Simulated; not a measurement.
Data:

Zr:
```
Zr
1.0
    4.97143     0.00000     0.00000
   -2.48572     4.30539     0.00000
    0.00000     0.00000     3.11211
Zr
3
Direct
  0.00000   0.00000   0.00000
  0.66667   0.33333   0.50000
  0.33333   0.66667   0.50000
```

This is the PBEsol-relaxed structure.

All from the unnamed program at the PBEsol level (PAW), unless another level is named. Estimate the density of states at the Fermi level.

0.89 states/eV per atom (mean over ±0.08 eV).

What about the gap with spin–orbit coupling?

none (metallic).

Space group P6/mmm. This is a known high-pressure phase of the composition, computed here at zero pressure and temperature. Symmetry was held in the PBEsol relaxation; of distortions, only those at the zone centre were tested. No spin polarisation was allowed. Scalar-relativistic: spin–orbit coupling is off unless named, which matters more the heavier the elements.

Potentials: the earlier of the program's two PAW sets. The files were generated under PBE; for other functionals the program regenerates the frozen cores, and for LDA and PBEsol the local potential too.
